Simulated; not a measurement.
ZrO$_{2}$ (anatase)

```
CELL_PARAMETERS angstrom
     -1.99944     1.99944     5.32497
      1.99944    -1.99944     5.32497
      1.99944     1.99944    -5.32497
ATOMIC_POSITIONS crystal
  Zr 0.00000 0.00000 0.00000
  Zr 0.75000 0.25000 0.50000
  O  0.79861 0.79861 0.00000
  O  0.54861 0.04861 0.50000
  O  0.95139 0.45139 0.50000
  O  0.20139 0.20139 0.00000
```

Equation-of-state scan: isotropic scaling of the cell above, V₀ being its volume. The atoms relax within the cell's symmetry.

Calculation: PBEsol (plane waves to 420 eV, PAW, scalar-relativistic). k mesh 12×12×12 (Γ-centred), Fermi-Dirac smearing 0.05 eV. The energy includes the smearing's −TS. This structure of ZrO2 comes from the Materials Project and wasn't matched to a measured cell, so whether it has been observed is unchecked; the measured ambient cells at hand have space group No. 14 or 29 or 137 or 225. ZrO2 is run without spin polarisation. ZrO2 was relaxed with its symmetry unable to fall. The zero of ΔE is the relaxed starting cell.

```csv
V (Å³/cell),ΔE (eV/atom)
76.64,0.0987
78.06,0.0664
79.47,___
80.89,0.0225
82.31,0.0097
83.73,0.0023
85.15,0.0000
86.57,0.0022
87.99,0.0086
89.41,0.0188
90.83,0.0325
92.25,___
93.67,0.0693
```

**Question.** Some entries are withheld; supply them.

**Answer.** 
- 79.47, ΔE (eV/atom): 0.0412
- 92.25, ΔE (eV/atom): 0.0494

(A scan under strain: stresses follow from slopes of the energy per volume, elastic moduli from its curvatures.)
